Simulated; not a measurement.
A run. Input:

Input:
```yaml
crystal:
  lattice:
    - [2.5740000479, 1.4860996206, 4.621]
    - [-2.5740000479, 1.4860996206, 4.621]
    - [0.0, -2.9721992411, 4.621]
  atoms:
    - { symbol: Li, position: [0.7194, 0.7194, 0.7194] }
    - { symbol: Li, position: [0.2194, 0.2194, 0.2194] }
    - { symbol: Nb, position: [0.001, 0.001, 0.001] }
    - { symbol: Nb, position: [0.501, 0.501, 0.501] }
    - { symbol: O, position: [0.642, 0.88999, 0.28051] }
    - { symbol: O, position: [0.88999, 0.28051, 0.642] }
    - { symbol: O, position: [0.28051, 0.642, 0.88999] }
    - { symbol: O, position: [0.142, 0.78051, 0.38999] }
    - { symbol: O, position: [0.38999, 0.142, 0.78051] }
    - { symbol: O, position: [0.78051, 0.38999, 0.142] }
kpoints:
  mp_grid: { grid: [6, 6, 6] }
basis: { xc_grid: 2 }
hamiltonian:
  xc: pbesol
  pseudopotentials: { kind: paw }
scf:
  occupations: { method: gaussian, width: 0.05 }
relax:
  f_tol: 0.02
  max_steps: 150
  cell: {}
output: { eigenvalues: true }
```

Output (shortened):

```
Pseudopotential: Li, paw, valence charge 3
Pseudopotential: Nb, paw, valence charge 13
Pseudopotential: O, paw, valence charge 6
Functional definition: PBEsol
Crystal: 10 atoms, lattice volume = 106.058 Å³
Basis set: ecut = 420 eV, 2079 PW (Γ), exchange–correlation on 80×80×80 points (8 copies of the dense FFT grid, shifted against one another)
Bands: 44, of which v1, the nominal top of the filled ones, is band 34 counted from 1 (33 counted from 0)
Symmetry: 6 space group operations
Space group: R3c (ITA 161), of the structure as read, at distance tolerance 4.7e-5 Å
k-points: 32 of 216 (time reversal used)
SCF 1 converged in 7 iterations: F = -12772.877570 eV  dr2 = 1.78e-8
relax step   1: F+E_penalty+E_count = -12772.87756963 eV  Δ(F+E_penalty+E_count) = +0.000e0 eV  max|allowed force component| = 1.319e-1 eV/Å  Δτ_max = 0.0000 Å  P = -0.490 GPa  Ω = 106.058 Å³  (7 SCF iters, dr2 threshold 1.00e-7 eV, accepted)
Crystal: 10 atoms, lattice volume = 105.645 Å³
SCF 2 converged in 5 iterations: F = -12772.881681 eV  dr2 = 1.60e-7
relax step   2: F+E_penalty+E_count = -12772.88168119 eV  Δ(F+E_penalty+E_count) = -4.112e-3 eV  max|allowed force component| = 1.182e-1 eV/Å  Δτ_max = 0.0038 Å  P = -0.081 GPa  Ω = 105.645 Å³  energy of the carried Pulay correction = +1.814e-3 eV  (5 SCF …
Crystal: 10 atoms, lattice volume = 105.278 Å³
SCF 3 converged in 5 iterations: F = -12772.884752 eV  dr2 = 1.67e-7
relax step   3: F+E_penalty+E_count = -12772.88475208 eV  Δ(F+E_penalty+E_count) = -3.071e-3 eV  max|allowed force component| = 4.360e-2 eV/Å  Δτ_max = 0.0057 Å  P = -0.044 GPa  Ω = 105.278 Å³  energy of the carried Pulay correction = +3.430e-3 eV  (5 SCF …
Crystal: 10 atoms, lattice volume = 105.183 Å³
SCF 4 converged in 5 iterations: F = -12772.885363 eV  dr2 = 7.40e-9
relax step   4: F+E_penalty+E_count = -12772.88536286 eV  Δ(F+E_penalty+E_count) = -6.108e-4 eV  max|allowed force component| = 2.194e-2 eV/Å  Δτ_max = 0.0028 Å  P = +0.132 GPa  Ω = 105.183 Å³  energy of the carried Pulay correction = +3.849e-3 eV  (5 SCF …
Crystal: 10 atoms, lattice volume = 105.257 Å³
SCF 5 converged in 5 iterations: F = -12772.885116 eV  dr2 = 1.04e-8
relax step   5: F+E_penalty+E_count = -12772.88511629 eV  Δ(F+E_penalty+E_count) = +2.466e-4 eV  max|allowed force component| = 6.175e-3 eV/Å  Δτ_max = 0.0014 Å  P = -0.026 GPa  Ω = 105.257 Å³  energy of the carried Pulay correction = +3.520e-3 eV  (5 SCF …
Crystal: 10 atoms, lattice volume = 105.257 Å³
SCF 6 converged in 6 iterations: F = -12772.881764 eV  dr2 = 4.18e-12
relax step   6: F+E_penalty+E_count = -12772.88176446 eV  Δ(F+E_penalty+E_count) = +3.352e-3 eV  max|allowed force component| = 6.122e-3 eV/Å  Δτ_max = 0.0000 Å  P = -0.081 GPa  Ω = 105.257 Å³  stress off target by 1.10e-1 GPa  SCF on the basis re-selected at …
Crystal: 10 atoms, lattice volume = 105.240 Å³
SCF 7 converged in 4 iterations: F = -12772.881863 eV  dr2 = 2.29e-8
relax step   7: F+E_penalty+E_count = -12772.88186348 eV  Δ(F+E_penalty+E_count) = -9.902e-5 eV  max|allowed force component| = 3.316e-3 eV/Å  Δτ_max = 0.0014 Å  P = -0.055 GPa  Ω = 105.240 Å³  energy of the carried Pulay correction = +7.422e-5 eV  (4 SCF …
Crystal: 10 atoms, lattice volume = 105.212 Å³
SCF 8 converged in 5 iterations: F = -12772.882007 eV  dr2 = 1.78e-9
relax step   8: F+E_penalty+E_count = -12772.88200717 eV  Δ(F+E_penalty+E_count) = -1.437e-4 eV  max|allowed force component| = 6.948e-4 eV/Å  Δτ_max = 0.0019 Å  P = -0.003 GPa  Ω = 105.212 Å³  energy of the carried Pulay correction = +1.997e-4 eV  (5 SCF …
Crystal: 10 atoms, lattice volume = 105.212 Å³
SCF 9 converged in 4 iterations: F = -12772.881840 eV  dr2 = 5.09e-11
relax step   9: F+E_penalty+E_count = -12772.88184006 eV  Δ(F+E_penalty+E_count) = +1.671e-4 eV  max|allowed force component| = 7.003e-4 eV/Å  Δτ_max = 0.0000 Å  P = -0.004 GPa  Ω = 105.212 Å³  stress off target by 2.20e-2 GPa  SCF on the basis re-selected at …
SCF converged after 4 iterations
Stability not checked: this state was not tested for a lower state beside it, because too few of the mixer's solves of this state at the end of the SCF gave a …
Free energy (F): -12772.881840 eV
Harris-Foulkes:  -12772.881840 eV  (|F-HF|=3.46e-11)
Internal energy: -12772.881840 eV  (E = F + TS)
E sigma→0 (E₀):  -12772.881840 eV
Fermi energy:    9.023886 eV
--- Per-component energies (eV) ---
  E_band       = -518.416881
  E_kinetic    = 1883.316943
  E_local      = -4251.912466  (includes V_loc(G=0)·N_el)
  E_nonlocal   = 455.616524
  E_hartree    = 1430.574644
  E_xc         = -808.822333
  E_vxc        = -1015.302253  (∫ρ·V_xc dr)
  E_paw        = -6985.538445  (= ΣΔE_a)
  E_vpaw       = -451.299710  (= ΣTr[D̂ρ^β])
  E_aug_tail   = 0.014727  (compensation charges beyond the density's cutoff)
  E_ewald      = -4496.720580
  E_core_change = 0.589145  (= ΣΔE_core)
  E_smearing   =  0.000000  (= −TS)
  E_closure    = 0.000000  (closes the sum)
  Σ components = -12772.881840   (vs F -12772.881840, Δ=0.00e0)
--- Forces (eV/Å), atoms counted from 1 ---
  atom   1  Li     0.00000000     0.00000000    -0.00023102
  atom   2  Li     0.00000000     0.00000000    -0.00023102
  atom   3  Nb     0.00000000     0.00000000     0.00025134
  atom   4  Nb     0.00000000     0.00000000     0.00025134
  atom   5  O     -0.00004532     0.00070026    -0.00000650
  atom   6  O      0.00062910    -0.00031088    -0.00000650
  atom   7  O     -0.00058378    -0.00038938    -0.00000650
  atom   8  O      0.00058378    -0.00038938    -0.00000650
  atom   9  O      0.00004532     0.00070026    -0.00000650
  atom  10  O     -0.00062910    -0.00031088    -0.00000650
  max |Σ_I F_I| component: 1.63e-6 eV/Å
--- Stress (GPa, compression-positive) ---
        0.004295       0.000000       0.000000
        0.000000       0.004295       0.000000
        0.000000       0.000000      -0.021957
  P = ⅓ Tr σ = -0.0045 GPa (-0.045 kbar)
--- Band table (eV; the first three rows and the last of 32) ---
  k-point 0: bands = ["-46.7240", "-46.7080", "-34.5717", "-34.5686", "-23.1060", "-23.1060", "-23.0265", "-22.9388", "-22.9388", "-22.8290", "-9.6575", "-8.9726", "-8.9726", "-8.0144", "-7.7979", "-7.7979", "2.7586", "2.7586", "2.9295", "3.0151", "3.0151", …
  k-point 1: bands = ["-46.7230", "-46.7090", "-34.5715", "-34.5688", "-23.0968", "-23.0954", "-23.0130", "-22.9517", "-22.9506", "-22.8421", "-9.5444", "-8.9094", "-8.9065", "-8.0932", "-7.9106", "-7.8903", "2.6905", "2.7907", "3.0864", "3.2773", "3.2958", …
  k-point 2: bands = ["-46.7200", "-46.7119", "-34.5710", "-34.5694", "-23.0700", "-23.0661", "-22.9859", "-22.9827", "-22.9765", "-22.8782", "-9.2331", "-8.7399", "-8.7244", "-8.3376", "-8.1763", "-8.1265", "2.8398", "3.0046", "3.3646", "3.7851", "3.8487", …
  k-point 31: bands = ["-46.7160", "-46.7160", "-34.5702", "-34.5702", "-23.0240", "-23.0240", "-23.0240", "-23.0240", "-22.9312", "-22.9312", "-8.8818", "-8.8818", "-8.4174", "-8.4174", "-8.4174", "-8.4174", "3.7176", "3.7176", "3.7176", "3.7176", "3.9246", …
--- Relaxed structure (7 steps of the walk, 7 accepted, 2 SCFs on fresh bases) ---
  F+E_penalty+E_count = -12772.88184006 eV   max|allowed force component| = 7.003e-4 eV/Å   (the final SCF, on the basis selected at the relaxed cell)
  cell:  # Å, volume = 105.2120 Å³
    - [2.5670877719124885, 1.482108816163695, 4.608854774091767]
    - [-2.5670877719124885, 1.482108816163695, 4.608854774091767]
    - [5.907577258233344e-19, -2.964217632277521, 4.608854774107803]
  atoms:
    - { symbol: Li, position: [0.7192255043919108, 0.7192255043919108, 0.719225504391911] }
    - { symbol: Li, position: [0.21922550439191082, 0.21922550439191082, 0.21922550439191085] }
    - { symbol: Nb, position: [0.0016019336536293595, 0.0016019336536293595, 0.0016019336536293597] }
    - { symbol: Nb, position: [0.5016019336536294, 0.5016019336536294, 0.5016019336536294] }
    - { symbol: O, position: [0.6400043480358719, 0.8906741092526563, 0.2813941046659314] }
    - { symbol: O, position: [0.8906741092526564, 0.2813941046659313, 0.6400043480358721] }
    - { symbol: O, position: [0.2813941046659316, 0.6400043480358721, 0.8906741092526569] }
    - { symbol: O, position: [0.14000434803587192, 0.7813941046659313, 0.39067410925265655] }
    - { symbol: O, position: [0.39067410925265666, 0.14000434803587203, 0.7813941046659314] }
    - { symbol: O, position: [0.7813941046659313, 0.39067410925265655, 0.14000434803587186] }
```

Cost: around 100 core-seconds (rough) on shared cores.

Symmetry was held in the PBEsol relaxation. The run is not spin-polarised. Spin–orbit coupling is left out wherever it is not named.

Potentials: the later of the program's two PAW sets.

The program is a plane-wave DFT code.
